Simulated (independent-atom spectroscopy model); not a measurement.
## Electron-excited X-ray lines of Li₂TiMn₂NiO₈

Material: Li₂TiMn₂NiO₈, density 4.066 g/cm³ (from a DFT-relaxed cell). Calculated thin-foil intensities (RBEB ionisation, xraylib yields and rates) for an ideal detector. Only a fixed set of main lines is modelled (Kα, Kβ; from Sc Lℓ, Lη, Lα, Lβ1-4,6,15, Lγ1-3; from Gd Mα and Mβ, which are rough), and Siegbahn partners within 80 eV are merged at their weighted mean. Lines under 0.5 % are left out.

Conditions: 200 keV beam, spectrum up to 20 keV.

```tsv
energy (keV)	assignment	relative intensity
0.395	Ti Lℓ	2.3
0.401	Ti Lη	0.81
0.452	Ti Lα1,2	5.6
0.458	Ti Lβ1	2.1
0.525	O Kα1,2	100.0
0.529	Ti Lβ3,4	0.76
0.556	Mn Lℓ	4.2
0.568	Mn Lη	1.2
0.637	Mn Lα1,2	31.6
0.648	Mn Lβ1	9.8
0.720	Mn Lβ3,4	1.9
0.743	Ni Lℓ	1.7
0.851	Ni Lα1,2	22.2
0.868	Ni Lβ1	6.1
0.940	Ni Lβ3,4	1.2
4.509	Ti Kα1,2	25.2
4.932	Ti Kβ1,3	3.3
5.895	Mn Kα1,2	50.1
6.490	Mn Kβ1,3	6.7
7.472	Ni Kα1,2	23.8
8.265	Ni Kβ1,3	3.2
```

Question: How do the shares of the listed intensity compare with the atomic fractions?

Answer: Mn: 34.8 % of the intensity, 14.3 % of the atoms; O: 32.9 % of the intensity, 57.1 % of the atoms; Ni: 19.1 % of the intensity, 7.1 % of the atoms; Ti: 13.1 % of the intensity, 7.1 % of the atoms. Ionisation cross sections and fluorescence yields differ from line to line. No peak is listed for Li (not excited, outside the range or under the cut).
